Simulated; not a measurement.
# How much do the gradients of Bi8Te9 depend on the method?

Cell: a computed structure from the Materials Project (it need not be an observed phase), atoms as given.

Space group R-3m:H (No. 166); a = 4.4829, c = 104.6882 Å, γ = 120.00°.

```
site  Wyckoff  site symmetry       x       y       z
 Bi1       6c             3m  0.0000  0.0000  0.8254
 Bi2       6c             3m  0.0000  0.0000  0.1176
 Bi3       6c             3m  0.0000  0.0000  0.6475
 Bi4       6c             3m  0.0000  0.0000  0.5879
 Te9       6c             3m  0.0000  0.0000  0.7021
Te10       6c             3m  0.0000  0.0000  0.5326
Te11       6c             3m  0.0000  0.0000  0.9374
Te14       6c             3m  0.0000  0.0000  0.7651
Te15       3a            -3m  0.0000  0.0000  0.0000
```

One atom of each set is listed; the run and its k-mesh use a cell of 17 atoms with edges of 34.99, 34.99, 34.99 Å.

First run. The numbers come from a DFT calculation (PBE, plane waves and PAW, scalar-relativistic, 420 eV cutoff, Γ-centred 9×9×9 k-points, Fermi–Dirac smearing 0.05 eV).

```tsv
site	V_zz (10²¹ V/m²)	η
Bi1	5.12	0.00
Bi2	1.57	0.00
Bi3	0.19	0.00
Bi4	-0.26	0.00
Te9	-3.96	0.00
Te10	-0.77	0.00
Te11	-4.37	0.00
Te14	7.96	0.00
Te15	6.72	0.00
```

Second run. The same atoms and settings, except that the functional is r2SCAN and the cutoff is 500 eV.

Problem. Given the first result, estimate the second.

Solution. 

| site | V_zz | η | change of V_zz |
| --- | --- | --- | --- |
| Bi1 | 2.75 | 0.00 | -2.37 |
| Bi2 | 2.30 | 0.00 | +0.73 |
| Bi3 | 0.79 | 0.00 | +0.60 |
| Bi4 | 0.30 | 0.00 | +0.56 |
| Te9 | -5.27 | 0.00 | -1.31 |
| Te10 | -1.88 | 0.00 | -1.11 |
| Te11 | -5.73 | 0.00 | -1.36 |
| Te14 | 8.01 | 0.00 | +0.05 |
| Te15 | 6.75 | 0.00 | +0.03 |

The largest change of V_zz is on Bi1, from 5.12 to 2.75. In per cent, |V_zz| changes by -46 on Bi, +1 to +33 on Te (all sites that start above 2). V_zz changes sign on Bi4 (same axis).

With no gap above 0.1 eV, as in a metal, the gradients can converge slowly in k. Spin–orbit coupling is left out, which by the program's warning shifts gradients at and beside heavy atoms such as Bi by some per cent, and by up to a factor of two.

Cost: of two timed runs behind this (inputs of 17 atoms), the shorter needed 15 min of wall time and the longer 46 min, on 2 threads of Arm Neoverse N1. Launch command: `dft run input.yaml --threads 2 --pin off --max-ram 5120MiB --backend cpu --events-out ev --progress --plain --runs-dir out`. The hosts were shared, so the times are rough. The program was a development build.
